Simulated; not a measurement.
## IrO₂: computed property card

IrO2:
```
CELL_PARAMETERS angstrom
      2.97858     0.00000     0.00000
     -1.48929     2.57953     0.00000
      0.00000     0.00000    10.16061
ATOMIC_POSITIONS crystal
  Ir 0.33333 0.66667 0.25000
  Ir 0.66667 0.33333 0.75000
  O  0.33333 0.66667 0.63177
  O  0.66667 0.33333 0.13177
  O  0.66667 0.33333 0.36823
  O  0.33333 0.66667 0.86823
```

Space group P6_3/mmc (No. 194); conventional cell a = 2.9786 Å, b = 2.9786 Å, c = 10.1606 Å, α = 90.00°, β = 90.00°, γ = 120.00°.

Method: the unnamed program at the PBE level (PAW). Geometry: relaxed at this level of theory. Other levels are named where they apply.

Cell and energy:

```json
{
  "volume_per_atom": "13.01 Å³",
  "density": "9.54 g/cm³",
  "Formation energy from the elements (no fitted shifts)": "0.30 eV/atom"
}
```

Electronic structure:

```json
{
  "electronic_character": "metallic (no gap)",
  "Density of states at the Fermi level": "1.8 states/eV per atom (mean over ±0.08 eV)"
}
```

The cell is a constructed one: a structure type filled with these elements; neither database checked (COD, Materials Project) lists it. It is not the phase usual at ambient conditions (space group No. 136). The PBE relaxation kept the symmetry of its start; its stability against distortions is not shown here. The run is not spin-polarised. A crystal of weakly bound layers computed without a dispersion correction: the cell and the soft elastic constants depend strongly on that. The references are the lowest solids computed at this level, not always the standard phases (solids in place of the gases). Spin–orbit coupling is left out wherever it is not named.

Potentials: the later of the program's two PAW sets.
